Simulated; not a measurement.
Method: PBE, scalar-relativistic; no spin polarisation; PAW, 600 eV, 8×8×4 k-mesh, Gaussian smearing of 0.05 eV; PAW files: the program's generated set soft_2.

A crystal of composition XSb, relaxed at this level of theory, gives this pattern between 10° and 80°.

Cu Kα1 powder pattern (kinematic, no thermal factors).
```json
{"2θ (°)": "21.66", "relative intensity": "6"}
{"2θ (°)": "24.48", "relative intensity": "100"}
{"2θ (°)": "31.00", "relative intensity": "83"}
{"2θ (°)": "38.43", "relative intensity": "51"}
{"2θ (°)": "39.74", "relative intensity": "29"}
{"2θ (°)": "44.14", "relative intensity": "12"}
{"2θ (°)": "44.54", "relative intensity": "6"}
{"2θ (°)": "46.09", "relative intensity": "19"}
{"2θ (°)": "50.17", "relative intensity": "22"}
{"2θ (°)": "56.48", "relative intensity": "11"}
{"2θ (°)": "59.94", "relative intensity": "29"}
{"2θ (°)": "60.88", "relative intensity": "9"}
{"2θ (°)": "61.52", "relative intensity": "17"}
{"2θ (°)": "64.92", "relative intensity": "20"}
{"2θ (°)": "69.51", "relative intensity": "9"}
{"2θ (°)": "70.39", "relative intensity": "12"}
{"2θ (°)": "72.99", "relative intensity": "7"}
{"2θ (°)": "73.77", "relative intensity": "2"}
{"2θ (°)": "74.34", "relative intensity": "5"}
```

Task: Which lattice and cell does the pattern come from?

Result: Hexagonal, space group P6_3/mmc (No. 194), a = 4.681 Å, b = 4.681 Å, c = 8.200 Å, α = 90.00°, β = 90.00°, γ = 120.00°. The line positions fix the lattice at most, not the space group, and lines under 1 % of the strongest aren't listed; this is the group of the computed cell.

A compound XSb has these computed properties.

* Band gap: zero (metallic)
* Density of states at the Fermi level: about 0.2 states/(eV·atom)
* Bader charges: X 1.61; Sb -1.61 e
* f electrons (orthogonalised atomic orbitals): X 0.39
* Formation energy from the elements (0 K, uncorrected): -1.13 eV/atom
* Bulk modulus (Birch–Murnaghan): 47 GPa
* Pressure derivative B0′: 4.1

Sites: X on 2c, Sb on 2a.

Task: Which element is X?
A. Pa
B. Ac
C. Ra
D. Fr

Result: B. X is Ac, so the compound is AcSb.

This is a trial structure made by placing the elements on a prototype's sites, so it needn't be the stable form.

For elements this heavy, spin–orbit coupling would shift levels and gaps; it isn't included here.

Wall time of the runs with 4 atoms in the input, where recorded: PBE fixed-volume relaxation (7 runs), 37 to 65 s each; PBE single point, 2 min. They ran on 2 threads (processor not recorded). The times give a sense of scale, and aren't a controlled comparison. The program was a development build.
